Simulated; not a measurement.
Q: HfO$_{2}$ in space group Pbca (No. 61; Hf on 8c, O on 8c, O on 8c) is relaxed with DFT-PBEsol with PAW potentials. What lattice parameters of the conventional cell result?

A: a = 5.046 Å, b = 9.983 Å, c = 5.219 Å.

Q: Give the free coordinates with the occupied sites.

A: In one choice of origin and axes:

| atom | site | symmetry | x | y | z |
|---|---|---|---|---|---|
| Hf | 8c | 1 | 0.2542 | 0.1153 | 0.0357 |
| O | 8c | 1 | 0.4975 | 0.4768 | 0.2384 |
| O | 8c | 1 | 0.1278 | 0.2097 | 0.3751 |

Q: Is it a metal or does it have a gap at this level?

A: A gap of 4.23 eV, indirect.

The first step of the workflow began from a Materials Project structure, measured or hypothetical; the Crystallography Open Database files this formula in space group No. 61, but the cells were not matched. It is not the phase usual at ambient conditions (space group No. 14, 29). The cell was relaxed with PBEsol under the symmetry of its start; its stability against distortions is not shown here. The run is not spin-polarised. Spin–orbit coupling is left out wherever it is not named.

Potentials: the earlier of the program's two PAW sets. The files were generated under PBE; for other functionals the program regenerates the frozen cores, and for LDA and PBEsol the local potential too.
